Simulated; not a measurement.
A starting guess for AlTi₄S₈:

```yaml
crystal:
  lattice:
    - [6.84000, 0.00000, 0.00000]
    - [-3.42000, 5.92361, 0.00000]
    - [0.00000, 0.00000, 5.38347]
  atoms:
    - { symbol: S, position: [0.33333, 0.16667, 0.74010] }
    - { symbol: S, position: [0.33333, 0.66667, 0.74010] }
    - { symbol: S, position: [0.83333, 0.16667, 0.74010] }
    - { symbol: S, position: [0.83333, 0.66667, 0.74010] }
    - { symbol: Ti, position: [0.00000, 0.00000, 0.00000] }
    - { symbol: Ti, position: [0.00000, 0.50000, 0.00000] }
    - { symbol: Ti, position: [0.50000, 0.00000, 0.00000] }
    - { symbol: Ti, position: [0.50000, 0.50000, 0.00000] }
    - { symbol: S, position: [0.16667, 0.33333, 0.25990] }
    - { symbol: S, position: [0.16667, 0.83333, 0.25990] }
    - { symbol: S, position: [0.66667, 0.33333, 0.25990] }
    - { symbol: S, position: [0.66667, 0.83333, 0.25990] }
    - { symbol: Al, position: [0.00000, 0.00000, 0.50000] }
```

**Question.** What pressure and largest force component does PBE+D3(BJ) (plane waves, PAW) find here?

**Answer.** 2.4 GPa and 0.50 eV/Å.

**Question.** Cell and atoms are relaxed under the start's symmetry. What changes?

**Answer.** The volume grows by 1.8 % and the energy changes by -32 meV/atom; space group P-3m1. Structure at the end of this first relaxation, on a 6×6×6 k-mesh:
```yaml
crystal:
  lattice:
    - [6.70158, 0.00000, 0.00000]
    - [-3.35079, 5.80374, 0.00000]
    - [0.00000, 0.00000, 5.71035]
  atoms:
    - { symbol: S, position: [0.33673, 0.16837, 0.73828] }
    - { symbol: S, position: [0.33333, 0.66667, 0.75244] }
    - { symbol: S, position: [0.83163, 0.16837, 0.73828] }
    - { symbol: S, position: [0.83163, 0.66327, 0.73828] }
    - { symbol: Ti, position: [0.00000, 0.00000, 0.00000] }
    - { symbol: Ti, position: [0.00000, 0.50000, 0.00000] }
    - { symbol: Ti, position: [0.50000, 0.00000, 0.00000] }
    - { symbol: Ti, position: [0.50000, 0.50000, 0.00000] }
    - { symbol: S, position: [0.16837, 0.33673, 0.26172] }
    - { symbol: S, position: [0.16837, 0.83163, 0.26172] }
    - { symbol: S, position: [0.66667, 0.33333, 0.24756] }
    - { symbol: S, position: [0.66327, 0.83163, 0.26172] }
    - { symbol: Al, position: [0.00000, 0.00000, 0.50000] }
```

The cell is a constructed one: 1T-TiS₂ intercalated with Al, one Al for four TiS₂ cells; neither database checked (COD, Materials Project) lists it. Its standing as an ambient phase is unchecked. The cell was relaxed with PBE+D3(BJ) under the symmetry of its start; whether a distortion lowers the energy is not shown. The run is not spin-polarised.

Potentials: the later of the program's two PAW sets.
